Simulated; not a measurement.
Problem. Name crystals whose computed values (DFT-PBEsol with PAW potentials) fall in these windows: highest Γ mode, no LO–TO term (cm⁻¹) 460 to 590; Θ_D (K) 430 to 500.

Solution. 

```tsv
crystal	highest Γ mode, no LO–TO term (cm⁻¹)	Θ_D (K)
YF3, Pnma (Y on 4c, F on 8d, F on 4c)	503	462
MgIn2O4, spinel	578	452
SiGe, R-3m (Si on 6c, Ge on 6c)	467	451
MgBeS2, P3m1 (Be on 1b, S on 1b, Mg on 1c, S on 1c)	568	444
SiGe, Pmma (Si on 2e, Ge on 2f)	480	449
```
Others may fit too.

Built on a structure type that need not be the filed one of that space group: MgIn2O4, spinel. It was run as a normal spinel, with Mg on the tetrahedral and In on the octahedral sites, whereas the real compound is largely inverse. Typed or built starts, not in the databases checked: SiGe, R-3m (Si on 6c, Ge on 6c); MgBeS2, P3m1 (Be on 1b, S on 1b, Mg on 1c, S on 1c); SiGe, Pmma (Si on 2e, Ge on 2f). Standing as an ambient phase not checked: YF3, Pnma (Y on 4c, F on 8d, F on 4c); MgIn2O4, spinel. All cells were relaxed under the symmetry of their starts (and spin orders); stability against distortions was not tested throughout. Named crystals with no word on spin ran without spin polarisation. Spin–orbit coupling is left out wherever it is not named.

Potentials: the earlier of the program's two PAW sets. The files were generated under PBE; for other functionals the program regenerates the frozen cores, and for LDA and PBEsol the local potential too.
